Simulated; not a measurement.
LiTl (CsCl type, space group No. 221) at seven volumes, r²SCAN (plane waves, PAW), scaled uniformly. One row is withheld.

```json
[
 {"V (Å³/atom)": "18.734", "P (GPa)": "3.63"},
 {"V (Å³/atom)": "19.352", "P (GPa)": "2.22"},
 {"V (Å³/atom)": "19.969", "P (GPa)": "1.02"},
 {"V (Å³/atom)": "20.587", "P (GPa)": "0.00"},
 {"V (Å³/atom)": "21.205", "P (GPa)": "-0.86"},
 {"V (Å³/atom)": "21.822", "P (GPa)": "-1.57"},
 {"V (Å³/atom)": "22.440", "P (GPa)": "?"}
]
```

Question: Fit the shown pressures and predict the withheld one.

Answer: P = (3/2)B₀(x^(7/2) − x^(5/2))[1 + (3/4)(B′ − 4)(x − 1)] with x = (V₀/V)^(2/3). Least squares on the six rows gives V₀ = 20.590 Å³/atom, B₀ = 31.0 GPa, B′ = 4.58. At V = 22.440, x = 0.9443 and P = -2.19 GPa. The run itself gave -2.17 GPa.

Space group Pm-3m (CsCl type). The workflow started from an entry of the Crystallography Open Database (COD). Its standing as an ambient phase is unchecked. The r²SCAN relaxation kept the symmetry of its start; whether a distortion lowers the energy is not shown. Spin–orbit coupling is left out wherever it is not named.

Potentials: the later of the program's two PAW sets.
